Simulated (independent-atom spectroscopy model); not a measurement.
# Electron backscattering and penetration of Ho₆Bi₂Rh

Material: Ho₆Bi₂Rh, density 10.108 g/cm³ (from a DFT-relaxed cell). Monte Carlo simulation with 6000 electron tracks, free-atom Dirac elastic cross sections and the Joy-Luo stopping power; no straggling, secondaries or channelling.

Input settings:

```yaml
task: "sem"
elements: ["Ho", "Bi", "Rh"]
counts: [6, 2, 1]
density: 10.108   # g/cm^3
beam_energy: [2, 3, 5]   # keV
tilt: 0   # deg
```

Beam tilt 0° from the normal.

| beam (keV) | backscatter coefficient | mean exit energy / beam energy | depth holding 99 % of tracks (nm) | median deposition depth (nm) | radius holding 90 % of exits (nm) |
| --- | --- | --- | --- | --- | --- |
| 2 | 0.44 | 0.73 | 39 | 10 | 16 |
| 3 | 0.44 | 0.74 | 66 | 18 | 27 |
| 5 | 0.45 | 0.76 | 130 | 36 | 59 |

Run: 0.25 s of CPU time on 1 thread of Intel(R) Xeon(R) Processor @ 2.60GHz (shared host), peak memory 0.87 GiB.
